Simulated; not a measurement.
Bi₂S₃ — Bi-209 NMR of the central transition

Cell: a structure deposited in the COD, ions relaxed with PBE at fixed cell.

```cif
data_structure
_symmetry_space_group_name_H-M 'P 1'
_symmetry_Int_Tables_number 1
_cell_length_a 11.3190
_cell_length_b 3.9920
_cell_length_c 11.1700
_cell_angle_alpha 90.000
_cell_angle_beta 90.000
_cell_angle_gamma 90.000
_cell_volume 504.72
loop_
_atom_site_label
_atom_site_type_symbol
_atom_site_fract_x
_atom_site_fract_y
_atom_site_fract_z
_atom_site_occupancy
Bi1 Bi 0.33833 0.25000 0.46817 1
Bi2 Bi 0.66167 0.75000 0.53183 1
Bi3 Bi 0.16167 0.75000 0.96817 1
Bi4 Bi 0.83833 0.25000 0.03183 1
Bi5 Bi 0.48699 0.75000 0.17512 1
Bi6 Bi 0.51301 0.25000 0.82488 1
Bi7 Bi 0.01301 0.25000 0.67512 1
Bi8 Bi 0.98699 0.75000 0.32488 1
S9 S 0.28409 0.75000 0.30748 1
S10 S 0.71591 0.25000 0.69252 1
S11 S 0.21591 0.25000 0.80748 1
S12 S 0.78409 0.75000 0.19252 1
S13 S 0.37788 0.25000 0.05637 1
S14 S 0.62212 0.75000 0.94363 1
S15 S 0.12212 0.75000 0.55637 1
S16 S 0.87788 0.25000 0.44363 1
S17 S 0.54993 0.25000 0.37080 1
S18 S 0.45007 0.75000 0.62920 1
S19 S 0.95007 0.75000 0.87080 1
S20 S 0.04993 0.25000 0.12920 1
```

Sites (sets of like atoms) are named by element and the number of their first atom in this list.

The numbers come from a DFT calculation (r2SCAN, plane waves and PAW, scalar-relativistic, 500 eV cutoff, Γ-centred 3×7×3 k-points, Fermi–Dirac smearing 0.02 eV).

Bi-209 has I = 9/2 and Q = -516.0 mb (Pyykkö 2018); at 23.5 T its Larmor frequency is ν₀ = 163.6 MHz (from the bare nuclear moment; shielding lowers the observed one by a per cent or two). Only the quadrupole interaction is simulated: positions count from each site's isotropic chemical shift, and shift anisotropy, dipolar and J coupling are left out.

Q: Simulate the second-order pattern (static powder, Gaussian broadening 30 kHz) of site Bi5 (7 S at 2.70–3.37 Å).

A: The calculation gives C_Q = -109 MHz and η = 0.98, so ν_Q = 4.56 MHz and the centre of gravity lies at -822 ppm (-134 kHz).

| offset (kHz) | height |
| --- | --- |
| -734.6 | 0 |
| -698.0 | 1 |
| -661.5 | 16 |
| -624.9 | 22 |
| -588.4 | 23 |
| -551.8 | 24 |
| -515.3 | 25 |
| -478.7 | 26 |
| -442.2 | 27 |
| -405.6 | 28 |
| -369.1 | 29 |
| -332.5 | 31 |
| -296.0 | 32 |
| -259.4 | 35 |
| -222.9 | 37 |
| -186.3 | 40 |
| -149.8 | 44 |
| -113.2 | 49 |
| -76.7 | 57 |
| -40.1 | 73 |
| -3.6 | 100 |
| 33.0 | 81 |
| 69.5 | 58 |
| 106.1 | 31 |
| 142.6 | 25 |
| 179.2 | 23 |
| 215.7 | 22 |
| 252.3 | 21 |
| 288.8 | 20 |
| 325.3 | 14 |
| 361.9 | 1 |
| 398.4 | 0 |

Spin–orbit coupling is left out, which by the program's warning shifts gradients at and beside heavy atoms such as Bi by some per cent, and by up to a factor of two. Newer work puts Q(²⁰⁹Bi) near −420 mb, which would lower these couplings by about a fifth.

Cost: the run behind this (20 atoms in its input) took 2.1 min of wall time on 2 threads of Intel Xeon at 2.5 GHz (Skylake/Cascade Lake), with a peak memory of 2.4 GiB. Launch command: `dft run input.yaml --threads 2 --pin off --max-ram 5120MiB --backend cpu --events-out ev --progress --plain --runs-dir out`. The host was shared, so the time is rough. The program was a development build.
